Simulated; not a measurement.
ZnCu2GeS4 (model cell of kesterite type, space group I-4)

```yaml
crystal:
  lattice:
    - [-2.67989, 2.67989, 5.32512]
    - [2.67989, -2.67989, 5.32512]
    - [2.67989, 2.67989, -5.32512]
  atoms:
    - { symbol: Cu, position: [0.00000, 0.00000, 0.00000] }
    - { symbol: Cu, position: [0.75000, 0.25000, 0.50000] }
    - { symbol: Zn, position: [0.25000, 0.75000, 0.50000] }
    - { symbol: Ge, position: [0.50000, 0.50000, 0.00000] }
    - { symbol: S, position: [0.62882, 0.61986, 0.49515] }
    - { symbol: S, position: [0.12470, 0.13367, 0.50485] }
    - { symbol: S, position: [0.38014, 0.87530, 0.00897] }
    - { symbol: S, position: [0.86633, 0.37118, 0.99103] }
```

The slice is a (001) plane (indices of the conventional cell) through the point (0.000, 0.000, 0.000) (fractional), spanned by u = [101] and v = [011] in vectors of this cell: u (5.36 Å) and v (5.36 Å, at 90° to u). It covers one period; positions are fractions (u, v).

Method: PBE (plane waves to 420 eV, PAW, scalar-relativistic). k mesh 9×9×9. Inside the PAW spheres the values are not all-electron values, and peaks at nuclei hang on which shells count as valence. ZnCu2GeS4 is run without spin polarisation. ZnCu2GeS4 was placed on the kesterite prototype, so the cell is a computed model, not a measured structure. ZnCu2GeS4 was relaxed with its symmetry unable to fall.

Three fields on this plane, each scaled to ten steps between its own extremes (0 low, 9 high; the total valence density on a logarithmic scale, the potential cut 8 eV below its top; x marks points blanked near nuclei; v = 0 in the bottom row):

Map A
```
|xxxx2221000001222xxx|
|xxxx3442100012343xxx|
|xxx357642000246753xx|
|22358986321236898532|
|22479997544457999742|
|12368998765678998642|
|01246788xxxxx8876421|
|0012357xxxxxxx753210|
|0000246xxxxxxx642000|
|0000145xxxxxxx541000|
|0000246xxxxxxx642000|
|0012357xxxxxxx753210|
|01246788xxxxx8876421|
|12468998765678998632|
|22479997544457999742|
|22358986321236898532|
|xxx357642000246753xx|
|xxxx3432100012443xxx|
|xxxx2221000001222xxx|
|xxxx2210000000122xxx|
```

Map B
```
|xxxx0000000000000xxx|
|xxxx0000000000000xxx|
|xxx001100000001100xx|
|00001110000000111000|
|00011110011100111100|
|00011100379830011100|
|00000005xxxxx5000000|
|0000003xxxxxxx300000|
|0000018xxxxxxx710000|
|0000019xxxxxxx910000|
|0000017xxxxxxx810000|
|0000003xxxxxxx300000|
|00000005xxxxx5000000|
|00011100389730011100|
|00011110011100111100|
|00001110000000111000|
|xxx001100000001100xx|
|xxxx0000000000000xxx|
|xxxx0000000000000xxx|
|xxxx0000000000000xxx|
```

Map C
```
|xxxx3100000000115xxx|
|xxxx4110000012225xxx|
|xxx933211001244449xx|
|25544543111245664343|
|11246653211346765311|
|01246764222356654210|
|00245664xxxxx4433100|
|0012445xxxxxxx221100|
|0001233xxxxxxx211000|
|0000112xxxxxxx211000|
|0000112xxxxxxx332100|
|0001122xxxxxxx544210|
|00013344xxxxx4665420|
|00124566532224676421|
|11135676431123566421|
|23434665421113454455|
|xxx944442100112339xx|
|xxxx5222100000114xxx|
|xxxx5110000000013xxx|
|xxxx2100000000012xxx|
```

Task: Assign the maps to these fields: density of the lowest conduction band (whole band as if filled, smooth part); density of the highest valence band (whole band, smooth part); electron localisation function (ELF).

Result: A is the electron localisation function (ELF); B is the density of the lowest conduction band (whole band as if filled, smooth part); C is the density of the highest valence band (whole band, smooth part).
